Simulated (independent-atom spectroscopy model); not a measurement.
Calculated: angle-resolved photoelectron peak ratio of a uniform film on a substrate, with effective attenuation lengths from TPP-2M inelastic mean free paths (nominal band gaps) corrected for elastic scattering by the single-scattering albedo, Dirac-Hartree-Slater cross sections, magic-angle geometry in the dipole approximation. Angles are from the surface normal. Film VO₂ (4.42 g/cm³) on Si (2.33 g/cm³), photon energy 5414.7 eV, peaks V 2s (film) and Si 1s (substrate).

Attenuation lengths: 6.88 nm for the film peak in the film, 5.33 nm for the substrate peak in the film and 6.42 nm in the substrate.

Task: The model is R = R∞·[1 − exp(−d/(L_f cos θ))]/exp(−d/(L_s cos θ)), with L_f and L_s the lengths of the film and substrate peaks in the film, and R∞ = 0.2499 the ratio of the two bulk signals. How thick is the film?

```
emission angle (°)  film/substrate ratio
                 0                0.0284
                10                0.0289
                20                0.0304
                30                0.0333
                40                0.0381
                45                0.0416
                50                0.0463
                55                0.0528
```

Result: d = 0.72 nm. At normal emission 1 − exp(−d/L_f) = 0.0994 and exp(−d/L_s) = 0.874, which gives R ≈ 0.0284.
